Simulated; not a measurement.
An ordered 4-atom cell of Cd₂TeS on the zincblende lattice (R3m), relaxed with r2SCAN: 8 runs, each a construction of maximally localised Wannier functions. The symmetry is R3m (No. 160, trigonal); conventional cell a = 4.394 Å, c = 21.608 Å, 30.11 Å³ an atom. S has 4 Cd at 2.54–2.63 Å; Te has 4 Cd at 2.78–2.83 Å; Cd has 3 S at 2.63 Å and 1 Te at 2.83 Å; Cd has 1 S at 2.54 Å and 3 Te at 2.78 Å. Spin-unpolarised throughout. Whether this structure exists isn't addressed.

```
CELL_PARAMETERS angstrom
2.19698 1.26843 7.20282
-2.19698 1.26843 7.20282
0.00000 -2.53685 7.20282
ATOMIC_POSITIONS crystal
S 0.99868 0.99868 0.99868
Te 0.50202 0.50202 0.50202
Cd 0.63317 0.63317 0.63317
Cd 0.11613 0.11613 0.11613
```

Windows count from the top of the filled bands; a dash means that no such window was set (without an outer window there is no disentanglement).

| functional | SCF mesh | trial orbitals | functions | mesh | window (eV) | frozen (eV) | Ω total (Å²) | Ω invariant (Å²) | largest spread (Å²) | least projectability | interpolation miss of the model's filled bands (eV, to the nearest computed level) |
| --- | --- | --- | --- | --- | --- | --- | --- | --- | --- | --- | --- |
| PBE | 6×6×6 | S s, S p, Te s, Te p | 8 | 4×4×4 | – | – | 18.54 | 17.67 | 2.89 | 0.73 | 0.206 |
| PBE | 6×6×6 | S s, S p, Te s, Te p | 8 | 6×6×6 | – | – | 19.89 | 19.12 | 3.01 | 0.73 | 0.144 |
| PBE | 6×6×6 | S p, Te p | 6 | 4×4×4 | – | – | 18.12 | 17.61 | 3.69 | 0.74 | 0.211 |
| PBE | 6×6×6 | Cd d, S p, Te p | 16 | 4×4×4 | – | – | 22.73 | 21.63 | 3.27 | 0.76 | 0.206 |
| PBE | 6×6×6 | Cd d | 10 | 4×4×4 | – | – | 9.48 | 9.37 | 1.31 | 0.78 | 0.020 |
| r2SCAN | 6×6×6 | S s, S p, Te s, Te p | 8 | 4×4×4 | – | – | 18.14 | 17.26 | 2.82 | 0.73 | 0.174 |
| r2SCAN | 6×6×6 | S p, Te p | 6 | 4×4×4 | – | – | 17.60 | 17.16 | 3.56 | 0.76 | 0.175 |
| HSE06 | 4×4×4 | S s, S p, Te s, Te p | 8 | 4×4×4 | – | – | 17.98 | 17.16 | 2.81 | 0.69 | – |

A dash in the last column means that the miss wasn't evaluated.

For S s, S p, Te s, Te p with PBE the spread goes 18.54 Å² (4×4×4), 19.89 Å² (6×6×6).

Spin-orbit coupling is left out, which matters wherever the heavy atoms make up the band edges.

Run times: 8 timed runs behind this (inputs of 4 atoms) took 7.8 s to 3.3 min of wall time each (median 9.6 s), on 4 threads of Intel Xeon Platinum 8259CL (Skylake/Cascade Lake). Launch command: `dft run input.yaml --threads 4 --pin off --max-ram 3686MiB --backend cpu --events-out ev --progress --plain --runs-dir out`. The hosts were shared, and the program was a development build.
